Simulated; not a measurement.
In plane-wave PAW PBE, NbN in the NiAs type structure (P6_3/mmc) relaxes to a = 2.983 Å, c = 5.568 Å. Nb has 6 nearest neighbours from 2.21 Å (trigonal prismatic); N has 6 nearest neighbours from 2.21 Å (octahedral). Its formation energy from the elements is -107 kJ/mol of atoms, with no fitted shifts.

Electronic character: metallic (no gap). Gap from PBE with spin–orbit coupling: none (metallic).

The bulk modulus is 3150 kbar. The relaxed-ion elastic constants in GPa are C11 = 581, C12 = 204, C13 = 162, C33 = 621, C44 = 191. The elastic constants imply a Debye temperature near 731 K. The highest mode at Γ lies at 637 cm^-1. Bader charges are Nb +1.60, N -1.60 e.

The first step of the workflow began from a Materials Project structure, measured or hypothetical; the Crystallography Open Database files this formula in space group No. 194, but the cells were not matched. It is not the phase usual at ambient conditions (space group No. 225). Symmetry was held in the PBE relaxation; of distortions, only those at the zone centre were tested. No spin polarisation was allowed. As this level gives no gap, shear constants depend on the k-mesh and smearing (Fermi–Dirac, 0.1 eV here). As this level gives no gap, phonon frequencies hold no LO–TO term and depend on the k-mesh and smearing (Fermi–Dirac, 0.1 eV here). The references are the lowest solids computed at this level, not always the standard phases (solids in place of the gases). Spin–orbit coupling is left out wherever it is not named.

Potentials: the later of the program's two PAW sets.
